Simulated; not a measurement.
TiC (rock salt), relaxed and computed with several functionals (plane waves, PAW).

```tsv
functional	a (Å)	ΔH_f (eV/atom)	B₀ by P(V) fit (GPa)
PBEsol	4.293	-0.91	267
r²SCAN	4.328	-0.98	262
PBE	?	?	?
```

Q: Fill in the missing entries.

A: 
- PBE, a (Å): 4.333
- PBE, ΔH_f (eV/atom): -0.83
- PBE, B₀ by P(V) fit (GPa): 250

All cells were relaxed under the symmetry of their starts (and spin orders); stability against distortions was not tested throughout. Rows with no word on spin ran without spin polarisation.

Potentials: the later of the program's two PAW sets.

The program is a plane-wave DFT code.

Formation energies count from the lowest solids of the elements computed at the same level, not from gases.
